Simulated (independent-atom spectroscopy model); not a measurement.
Data sheet for PrGa₃Cu from an independent-atom model

Density 7.393 g/cm³ (from a cell in the Crystallography Open Database); formula mass 414 g/mol; mass fractions Pr 34.1 %, Ga 50.6 %, Cu 15.4 %.

**Ion backscattering.** Calculated for a thin film: kinematic factor at the mean atomic weight, Rutherford cross section in the laboratory frame with L'Ecuyer screening, area = atoms × cross section. Energy loss, isotope splitting and nuclear resonances are left out, resolution is ideal, and atoms about as light as the ion give no peak.

Conditions: 2 MeV ⁴He ions, scattering angle 150°.

```tsv
energy (keV)	assignment	relative intensity	kinematic factor	cross section (b/sr)
1581	Cu	24.2	0.7903	1.24
1614	Ga	83.0	0.8069	1.42
1799	Pr	100.0	0.8994	5.11
```

**Neutron scattering length density.** Computed from tabulated neutron scattering lengths and cross sections; absorption goes as the wavelength, and magnetic scattering is left out.

Wavelength 4 Å.

| Property | Result |
| --- | --- |
| Scattering length density | 3.68 × 10⁻⁶ Å⁻² |
| Critical q | 0.0136 Å⁻¹ |
| Absorption coefficient | 0.563 cm⁻¹ |
| Incoherent coefficient | 0.0112 cm⁻¹ |
| N × coherent cross section (no crystal structure) | 0.325 cm⁻¹ |
| 1/e length, absorption and incoherent | 17.4 mm |
| X-ray scattering length density at Cu Kα (rₑNΣf₁, Henke) | 52.4 × 10⁻⁶ Å⁻² |
